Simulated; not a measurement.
# Varying the input for MgPb2N2

All trials start from this input:

```yaml
crystal:
  lattice:
    - [3.391744212, 0.0, 0.0]
    - [-1.695872106, 2.9373366507, 0.0]
    - [0.0, 0.0, 9.2349600287]
  atoms:
    - { symbol: Mg, position: [0.0, 0.0, 0.0] }
    - { symbol: Pb, position: [0.66666667, 0.33333333, 0.28655] }
    - { symbol: Pb, position: [0.33333333, 0.66666667, 0.71345] }
    - { symbol: "N", position: [0.66666667, 0.33333333, 0.861821] }
    - { symbol: "N", position: [0.33333333, 0.66666667, 0.138179] }
basis:
  ecutwfc: 420
kpoints:
  mp_grid: { grid: [6, 6, 2] }
hamiltonian:
  xc: pbe
scf:
  occupations: { method: gaussian, width: 0.1 }
output:
  forces: true
  stress: true
  eigenvalues: true
```

Command:

```bash
dft run input.yaml --threads 1 --pin off --max-ram 1331MiB --backend cpu --events-out ev --progress --plain --runs-dir out
```

The run converges in 7 SCF iterations on 14 irreducible k-points: pressure -0.12 GPa, largest force 0.054 eV/Å, gap on the sampled k-points 0.63 eV.

These settings were drawn at random to show what each does; none of the numbers is a converged property of the crystal. Each trial's input is given as a difference from the reference's; energies are extrapolated to zero smearing where there is one, and pressure is positive in compression.

Trial 1:

```diff
 basis:
-  ecutwfc: 420
+  ecutwfc: "44 Ry"
```

How does this run end?

The run converges in 7 SCF iterations on 14 irreducible k-points: energy 2.21 meV per atom below the reference, pressure -0.13 GPa, largest force 0.055 eV/Å, gap on the sampled k-points 0.63 eV.

Trial 2:

```diff
 kpoints:
-  mp_grid: { grid: [6, 6, 2] }
+  mp_grid: { grid: [3, 3, 1], shift: [0, 0, 0.5] }
 hamiltonian:
-  xc: pbe
+  xc: lda
 scf:
+  convergence: { dr2_threshold: "1e-4 eV" }
```

What happens?

The run converges in 6 SCF iterations on 3 irreducible k-points: pressure -5.46 GPa, largest force 0.814 eV/Å, gap on the sampled k-points 1.63 eV. It warns that the SCF threshold is loose for the forces; that the SCF threshold is loose for the stress.

Trial 3:

```diff
 crystal:
   atoms:
-    - { symbol: Mg, position: [0.0, 0.0, 0.0] }
-    - { symbol: Pb, position: [0.66666667, 0.33333333, 0.28655] }
-    - { symbol: Pb, position: [0.33333333, 0.66666667, 0.71345] }
-    - { symbol: "N", position: [0.66666667, 0.33333333, 0.861821] }
-    - { symbol: "N", position: [0.33333333, 0.66666667, 0.138179] }
+    - { symbol: Mg, position: [0.216, 0.328, 0.243] }
+    - { symbol: Pb, position: [0.8826666667, 0.6613333333, 0.52955] }
+    - { symbol: Pb, position: [0.5493333333, 0.9946666667, 0.95645] }
+    - { symbol: "N", position: [0.8826666667, 0.6613333333, 1.104821] }
+    - { symbol: "N", position: [0.5493333333, 0.9946666667, 0.381179] }
 basis:
-  ecutwfc: 420
+  ecutwfc: "0.4 keV"
 scf:
+  max_iter: 40
```

What does the program give?

The program refuses the input:

```text
Error: YAML parse error: error: line 13 column 12: unknown unit factor `keV`
```

Next try, with these keys changed back:

```diff
 basis:
-  ecutwfc: "0.4 keV"
+  ecutwfc: 420
```

The run converges in 7 SCF iterations on 14 irreducible k-points: the reference's energy to 0.01 meV per atom, pressure -0.12 GPa, largest force 0.054 eV/Å, gap on the sampled k-points 0.63 eV.

Trial 4:

```diff
 crystal:
   atoms:
-    - { symbol: "N", position: [0.33333333, 0.66666667, 0.138179] }
+    - { symbol: "N", position: [0.3333333333, 0.6666666667, 0.138179], spin: 1.0 }
 scf:
+  lower_state_search: "off"
 output:
+  populations: true
+magnetization:
+  spin_polarized: true
```

What does the program give?

The run converges in 16 SCF iterations on 14 irreducible k-points: the reference's energy to 0.01 meV per atom, pressure -0.12 GPa, largest force 0.054 eV/Å, gap on the sampled k-points 0.63 eV, cell moment 0.00 μB. It warns that the starting moments were lost.

Trial 5:

```diff
 basis:
+  ecutrho_ratio: 3
 kpoints:
+  band_path: { path: [[0, 0, 0], [0.5, 0, 0], [0.5, 0.5, 0.5]], npoints: 4 }
```

How does this run end?

The run converges in 7 SCF iterations on 14 irreducible k-points: energy 0.01 meV per atom above the reference, pressure -0.12 GPa, largest force 0.054 eV/Å, gap on the sampled k-points 0.63 eV. It warns that the density cutoff lies under the recommended one.

Trial 6:

```diff
 kpoints:
-  mp_grid: { grid: [6, 6, 2] }
+  mp_grid: { grid: [3, 3, 1] }
+  band_path: { path: [VBM, CBM], npoints: 5 }
 hamiltonian:
-  xc: pbe
+  xc: lda
+  hubbard: { sites: [{ species: "N", l: p, u_eff: 5.8 }] }
 scf:
-  occupations: { method: gaussian, width: 0.1 }
+  occupations: { method: tetrahedron }
+  lower_state_search: "off"
+  n_extra_bands: 8
+  mixing: { algorithm: anderson, ndim: 12 }
+  max_iter: 91
```

How does this run end?

The run converges in 13 SCF iterations on 3 irreducible k-points: pressure -8.88 GPa, largest force 1.292 eV/Å, gap on the sampled k-points 0.96 eV. It warns that the printed bands weren't solved further after the SCF; that forces and stress under tetrahedra may miss the energy's slope. Under a U the state reached may not be the lowest.

Trial 7:

```diff
 basis:
+  ecutrho_ratio: 12
 kpoints:
-  mp_grid: { grid: [6, 6, 2] }
+  mp_grid: { grid: [3, 3, 1] }
 hamiltonian:
-  xc: pbe
+  xc: pbesol
+  hubbard:
+    sites: [{ species: "N", l: p, u_eff: 4.8 }]
+    projectors: ortho-atomic
 scf:
-  occupations: { method: gaussian, width: 0.1 }
+  occupations: { method: methfessel_paxton, width: "0.005 Ry" }
+  eigensolver: { kind: davidson, full_accuracy: true }
+  max_iter: 94
```

What happens?

The run converges in 9 SCF iterations on 3 irreducible k-points: pressure -5.75 GPa, largest force 0.932 eV/Å, gap on the sampled k-points 0.97 eV.

Trial 8:

```diff
 basis:
-  ecutwfc: 420
+  ecutwfc: 170
+  ecutrho_ratio: 5
 hamiltonian:
-  xc: pbe
+  xc: revpbe
 scf:
+  convergence: { dr2_threshold: "1e-2 eV" }
+accuracy: medium
```

What does the program give?

The run converges in 6 SCF iterations on 14 irreducible k-points: pressure 4.56 GPa (unreliable at so low a cutoff), largest force 0.462 eV/Å (unreliable too), gap on the sampled k-points 0.25 eV. It warns that the cutoff lies under the recommended one, 420 eV for these potentials; that the SCF threshold is loose for the forces; that not every printed level is settled; that the SCF threshold is loose for the stress. Forces of revPBE on these PAW sets can be off by 10 %.

Trial 9:

```diff
-basis:
-  ecutwfc: 420
+basis: {}
 kpoints:
-  mp_grid: { grid: [6, 6, 2] }
+  mp_grid: { grid: [6, 3, 2] }
 hamiltonian:
+  pseudopotentials: { kind: nc }
 scf:
+  max_iter: 95
+relax:
+  adjacent_minimum: "off"
+  f_tol: -0.01
```

What happens?

The program refuses the input:

```text
Error: invalid value for `relax.f_tol`: must be finite and > 0; got -0.01 eV/Å
```

Trial 10:

```diff
 scf:
-  occupations: { method: gaussian, width: 0.1 }
+  occupations: { method: fermi_dirac, width: "1000 K" }
+accuracy: low
```

What does the program give?

The run converges in 7 SCF iterations on 14 irreducible k-points: energy 0.12 meV per atom above the reference, pressure -0.12 GPa, largest force 0.053 eV/Å.

Wall time of the runs with 5 atoms in the input, where recorded: LDA single point, 1.3 s; revPBE single point, 2.2 s; PBE single point (6 runs), 2.5 to 13 s each; PBEsol+U single point, 5 s; LDA+U single point, 19 s. They ran on one thread (processor not recorded). This isn't a like-for-like benchmark. The program was a development build.
